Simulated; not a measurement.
BAsO4:
```
CELL_PARAMETERS angstrom
     -2.24187     2.24187     3.40530
      2.24187    -2.24187     3.40530
      2.24187     2.24187    -3.40530
ATOMIC_POSITIONS crystal
  B  0.25000 0.75000 0.50000
  As 0.00000 0.00000 0.00000
  O  0.14284 0.02519 0.43299
  O  0.97481 0.40780 0.11765
  O  0.59220 0.70984 0.56701
  O  0.29016 0.85716 0.88235
```

Relaxed with r²SCAN. Special points in fractions of this cell's reciprocal vectors: Γ (0.000, 0.000, 0.000); X (0.000, 0.000, 0.500); P (0.250, 0.250, 0.250); N (0.000, 0.500, 0.000); M (0.500, 0.500, -0.500); S (0.358, 0.642, -0.358); S0 (-0.358, 0.358, 0.358); R (-0.217, 0.217, 0.500); G (0.500, 0.500, -0.217).

Task: List the band energies nearest the valence-band maximum at these points for r²SCAN (plane waves, PAW).

Result: In eV from the valence-band maximum; about four levels below and three above (degenerate sets whole), none deeper than 8.9 eV; points with the same levels are listed once.

| k | below | above |
|---|---|---|
| Γ | -0.72 -0.72 -0.51 -0.51 -0.48 | 5.53 8.58 10.79 10.79 |
| X | -0.68 -0.29 -0.26 -0.26 | 6.75 9.57 9.84 |
| P | -0.70 -0.44 -0.37 -0.27 | 6.75 9.49 9.76 |
| N | -1.16 -0.85 -0.30 0.00 | 6.67 9.45 9.79 |
| M | -2.00 -2.00 -1.71 -0.02 -0.02 | 7.35 9.21 9.27 9.27 |
| S | -1.36 -0.95 -0.18 -0.11 | 7.09 8.91 9.47 |
| R | -0.86 -0.64 -0.21 -0.17 | 6.92 9.20 9.76 |

Space group I-4. The workflow started from a Materials Project entry (that database holds measured and hypothetical structures alike); the Crystallography Open Database files this formula in space group No. 82, but the cells were not matched. Whether it is the stable phase at ambient conditions was not checked. The cell was relaxed with r²SCAN under the symmetry of its start; its stability against distortions is not shown here. Spin–orbit coupling is left out wherever it is not named.

Potentials: the earlier of the program's two PAW sets.
